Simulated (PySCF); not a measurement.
## ClOTi+ (SMILES [O]=[Ti+][Cl]): values from several kinds of calculation

**Molecular properties.** Highest occupied level: -14.72 eV (B3LYP/def2-TZVPD, PySCF) [1]. Highest occupied level: -13.64 eV (PBE/def2-TZVPD, PySCF) [1]. Mean static polarisability: 36.1 bohr³ (B3LYP/def2-TZVPD, PySCF) [1]. Mean static polarisability: 36.4 bohr³ (PBE/def2-TZVPD, PySCF) [1]. Orbital gap: 4.47 eV (B3LYP/def2-TZVPD, PySCF) [1]. Orbital gap: 2.73 eV (PBE/def2-TZVPD, PySCF) [1].

[1] gas phase, geometry PBE0-D3(BJ)/def2-TZVP.

Read each number with its level of theory.
